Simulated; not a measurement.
NaTaO$_{3}$:
```yaml
crystal:
  lattice:
    - [3.97692, 0.00000, 0.00000]
    - [0.00000, 3.97692, 0.00000]
    - [0.00000, 0.00000, 3.97692]
  atoms:
    - { symbol: Na, position: [0.00000, 0.00000, 0.00000] }
    - { symbol: Ta, position: [0.50000, 0.50000, 0.50000] }
    - { symbol: O, position: [0.50000, 0.00000, 0.50000] }
    - { symbol: O, position: [0.00000, 0.50000, 0.50000] }
    - { symbol: O, position: [0.50000, 0.50000, 0.00000] }
```

Relaxed with PBE. Special points in fractions of this cell's reciprocal vectors: Γ (0.000, 0.000, 0.000); X (0.000, 0.500, 0.000); M (0.500, 0.500, 0.000); R (0.500, 0.500, 0.500).

**Question.** List the band energies nearest the valence-band maximum at these points for PBE in a plane-wave PAW code.

**Answer.** In eV from the valence-band maximum; about four levels below and three above (degenerate sets whole), none deeper than 8.9 eV; points with the same levels are listed once.

| k | below | above |
|---|---|---|
| Γ | -1.04 -1.04 -1.04 -0.73 -0.73 -0.73 | 2.33 2.33 2.33 |
| X | -2.23 -2.23 -1.39 -0.82 -0.82 | 2.42 5.08 5.08 |
| M | -1.81 -1.81 -1.64 -0.02 | 5.13 5.13 6.50 |
| R | -4.56 -4.56 -4.56 0.00 0.00 0.00 | 6.54 6.54 6.54 |

Space group Pm-3m (cubic perovskite). The workflow started from a Materials Project entry (that database holds measured and hypothetical structures alike); the Crystallography Open Database files this formula in space group No. 221, but the cells were not matched. Its standing as an ambient phase is unchecked. The cell was relaxed with PBE under the symmetry of its start; its stability against distortions is not shown here. No spin polarisation was allowed. Spin–orbit coupling is left out wherever it is not named.

Potentials: the later of the program's two PAW sets.
